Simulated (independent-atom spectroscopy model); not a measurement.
Simulated ion backscattering from a thin film (Rutherford cross sections with L'Ecuyer screening, mean atomic weights, no energy loss or resonances); ideal resolution, and atoms about as light as the ion give no peak. Conditions: 0.3 MeV ¹H ions, scattering angle 150°.

Question: Which composition gives this spectrum?

```csv
energy (keV),relative intensity
265.7,1.1
280.5,3.4
293.7,100.0
```

In this model the signal per atom, relative to the largest, is 0.0453 for the peak at 265.7, 0.135 for the peak at 280.5, 1.00 for the peak at 293.7.

A. Hf₂FeP
B. Hf₂Fe₃P₃
C. HfFeP
D. Hf₄FeP

Answer: D. Assignments: 265.7 P, 280.5 Fe, 293.7 Hf. Intensity over signal per atom gives P 1.1/0.0453 ≈ 25, Fe 3.4/0.135 ≈ 25, Hf 100.0/1.00 ≈ 100, in the ratio 1 : 1 : 4.
